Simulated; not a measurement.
**Relaxation: NbTe4**

Launch command:

```bash
dft run input.yaml --threads 2 --pin off --max-ram 2560MiB --backend cpu --events-out ev --progress --plain --runs-dir out
```

Input:

```yaml
crystal:
  lattice:
    - [6.451144, 0.0, 0.0]
    - [0.0, 6.451144, 0.0]
    - [0.0, 0.0, 6.786655]
  atoms:
    - { symbol: Nb, position: [0.0, 0.0, 0.25] }
    - { symbol: Nb, position: [0.0, 0.0, 0.75] }
    - { symbol: Te, position: [0.1425, 0.3316, 0.0] }
    - { symbol: Te, position: [0.6684, 0.1425, 0.0] }
    - { symbol: Te, position: [0.8575, 0.6684, 0.0] }
    - { symbol: Te, position: [0.3316, 0.8575, 0.0] }
    - { symbol: Te, position: [0.8575, 0.3316, 0.5] }
    - { symbol: Te, position: [0.3316, 0.1425, 0.5] }
    - { symbol: Te, position: [0.1425, 0.6684, 0.5] }
    - { symbol: Te, position: [0.6684, 0.8575, 0.5] }
  symmetry: { tolerance: 0.0003 }
kpoints:
  mp_grid: { grid: [5, 5, 5], shift: [0, 0, 0] }
magnetization:
  spin_polarized: false
scf:
  occupations: { method: fermi_dirac }
  lower_state_search: "off"
hamiltonian:
  pseudopotentials: { kind: paw }
  xc: pbe
basis:
  ecutwfc: 420
  fft_grid_basis: typed
relax:
  max_steps: 60
  cell: { p_target: 0.0 }
output:
  forces: true
  stress: true
  eigenvalues: true
  bader: true
  populations: true
  elf: true
  write_potential: true
  volumetric_format: npy
  dos:
    e_range: [-12, 8]
    de: 0.05
    projected: { site_lists: { Nb: [Nb], Te: [Te] } }
  write_density: true
checkpoint:
  read: saved_state
```

Origin of the cell: a database entry, scaled a little.

The smearing width isn't typed, so it takes its default of 0.1 eV.

The saved state is a converged single point of the same cell.

Steps («new basis» is an SCF on plane waves selected anew at the same cell):

```csv
step,ΔF (meV/atom),max force component (eV/Å),P (GPa),volume (Å³),SCF iterations,step was
1,0.0,0.386,3.83,282.44,6,accepted
2,-6.1,0.310,-3.13,326.05,7,accepted
3,-26.0,0.033,-0.64,309.36,6,accepted
4,-26.6,0.056,0.21,300.94,6,accepted
5,-26.8,0.026,0.08,304.67,6,accepted
6,-27.1,0.006,0.01,304.36,5,accepted
7,-27.5,0.006,0.01,304.36,7,new basis
```

Step 1, with forces in eV/Å:

```xyz
10
Lattice="6.451 0.000 0.000 0.000 6.451 0.000 0.000 0.000 6.787" Properties=species:S:1:pos:R:3:forces:R:3 pbc="T T T" step=1
Nb    0.000    0.000    1.697    0.000    0.000    0.000
Nb    0.000    0.000    5.090    0.000    0.000    0.000
Te    0.919    2.139    0.000    0.386   -0.242    0.000
Te    4.312    0.919    0.000    0.242    0.386    0.000
Te    5.532    4.312    0.000   -0.386    0.242    0.000
Te    2.139    5.532    0.000   -0.242   -0.386    0.000
Te    5.532    2.139    3.393   -0.386   -0.242    0.000
Te    2.139    0.919    3.393   -0.242    0.386    0.000
Te    0.919    4.312    3.393    0.386    0.242    0.000
Te    4.312    5.532    3.393    0.242   -0.386    0.000
```

Step 2, with forces in eV/Å:

```xyz
10
Lattice="6.770 0.000 0.000 0.000 6.770 0.000 0.000 0.000 7.115" Properties=species:S:1:pos:R:3:forces:R:3 pbc="T T T" step=2
Nb    0.000    0.000    1.779    0.000    0.000    0.000
Nb    0.000    0.000    5.336    0.000    0.000    0.000
Te    0.948    2.153    0.000   -0.310   -0.148    0.000
Te    4.617    0.948    0.000    0.148   -0.310    0.000
Te    5.821    4.617    0.000    0.310    0.148    0.000
Te    2.153    5.821    0.000   -0.148    0.310    0.000
Te    5.821    2.153    3.557    0.310   -0.148    0.000
Te    2.153    0.948    3.557   -0.148   -0.310    0.000
Te    0.948    4.617    3.557   -0.310    0.148    0.000
Te    4.617    5.821    3.557    0.148    0.310    0.000
```

Step 3, with forces in eV/Å:

```xyz
10
Lattice="6.681 0.000 0.000 0.000 6.681 0.000 0.000 0.000 6.931" Properties=species:S:1:pos:R:3:forces:R:3 pbc="T T T" step=3
Nb    0.000    0.000    1.733    0.000    0.000    0.000
Nb    0.000    0.000    5.198    0.000    0.000    0.000
Te    0.925    2.148    0.000   -0.019   -0.033    0.000
Te    4.532    0.925    0.000    0.033   -0.019    0.000
Te    5.756    4.532    0.000    0.019    0.033    0.000
Te    2.148    5.756    0.000   -0.033    0.019    0.000
Te    5.756    2.148    3.465    0.019   -0.033    0.000
Te    2.148    0.925    3.465   -0.033   -0.019    0.000
Te    0.925    4.532    3.465   -0.019    0.033    0.000
Te    4.532    5.756    3.465    0.033    0.019    0.000
```

Step 4, with forces in eV/Å:

```xyz
10
Lattice="6.596 0.000 0.000 0.000 6.596 0.000 0.000 0.000 6.916" Properties=species:S:1:pos:R:3:forces:R:3 pbc="T T T" step=4
Nb    0.000    0.000    1.729    0.000    0.000    0.000
Nb    0.000    0.000    5.187    0.000    0.000    0.000
Te    0.943    2.132    0.000   -0.056    0.001    0.000
Te    4.464    0.943    0.000   -0.001   -0.056    0.000
Te    5.654    4.464    0.000    0.056   -0.001    0.000
Te    2.132    5.654    0.000    0.001    0.056    0.000
Te    5.654    2.132    3.458    0.056    0.001    0.000
Te    2.132    0.943    3.458    0.001   -0.056    0.000
Te    0.943    4.464    3.458   -0.056   -0.001    0.000
Te    4.464    5.654    3.458   -0.001    0.056    0.000
```

Step 5, with forces in eV/Å:

```xyz
10
Lattice="6.614 0.000 0.000 0.000 6.614 0.000 0.000 0.000 6.964" Properties=species:S:1:pos:R:3:forces:R:3 pbc="T T T" step=5
Nb    0.000    0.000    1.741    0.000    0.000    0.000
Nb    0.000    0.000    5.223    0.000    0.000    0.000
Te    0.928    2.129    0.000    0.016    0.026    0.000
Te    4.485    0.928    0.000   -0.026    0.016    0.000
Te    5.686    4.485    0.000   -0.016   -0.026    0.000
Te    2.129    5.686    0.000    0.026   -0.016    0.000
Te    5.686    2.129    3.482   -0.016    0.026    0.000
Te    2.129    0.928    3.482    0.026    0.016    0.000
Te    0.928    4.485    3.482    0.016   -0.026    0.000
Te    4.485    5.686    3.482   -0.026   -0.016    0.000
```

Step 7, with forces in eV/Å:

```xyz
10
Lattice="6.630 0.000 0.000 0.000 6.630 0.000 0.000 0.000 6.923" Properties=species:S:1:pos:R:3:forces:R:3 pbc="T T T" step=7
Nb    0.000    0.000    1.731    0.000    0.000    0.000
Nb    0.000    0.000    5.193    0.000    0.000    0.000
Te    0.930    2.137    0.000   -0.001    0.006    0.000
Te    4.493    0.930    0.000   -0.006   -0.001    0.000
Te    5.700    4.493    0.000    0.001   -0.006    0.000
Te    2.137    5.700    0.000    0.006    0.001    0.000
Te    5.700    2.137    3.462    0.001    0.006    0.000
Te    2.137    0.930    3.462    0.006   -0.001    0.000
Te    0.930    4.493    3.462   -0.001   -0.006    0.000
Te    4.493    5.700    3.462   -0.006    0.001    0.000
```

- Free energy lowered by: 27.5 meV/atom
- Volume change: 7.76 %
- Final pressure: 0.01 GPa
- Relaxation steps listed: 7
- Formation energy (elements under the same functional, gases as molecules, uncorrected): -0.322 eV/atom
- Gap on the mesh: none (metal)

Caveats: no moments, though an odd count or open d shells may carry them; no spin-orbit coupling, though heavy elements are present; the relaxation held the start's symmetry, so the end may be a saddle point.

Time: 170 s of wall time on 2 CPU thread(s) of a shared host, from a saved density.
